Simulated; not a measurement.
With plane-wave PAW r²SCAN, CaC2 in the MoSi2 or CaC2 type structure (I4/mmm) relaxes to a = 3.866 Å, c = 6.393 Å. Against the elements it lies at -0.14 eV/atom, with no fitted shifts.

It is gapped at this level: 1.66 eV (indirect). The valence maximum lies on the Γ–M line, 88 % of the way from Γ and the conduction minimum at X (2 equivalent valleys). The screened hybrid HSE06 puts the gap at 2.61 eV. Electrons at the band edge weigh 0.32, 0.35, 1.4 mₑ (principal values). The hole mass is 2.3, 2.3, 6.5 mₑ (principal values).

An equation-of-state fit gives a bulk modulus of 58.2 GPa.

The workflow started from a Materials Project entry (that database holds measured and hypothetical structures alike); the Crystallography Open Database copy checked does not list it. COD files the formula under space group No. 2. Its standing as an ambient phase is unchecked. The r²SCAN relaxation kept the symmetry of its start; its stability against distortions is not shown here. The references are the lowest solids computed at this level, not always the standard phases.

Potentials: the later of the program's two PAW sets.
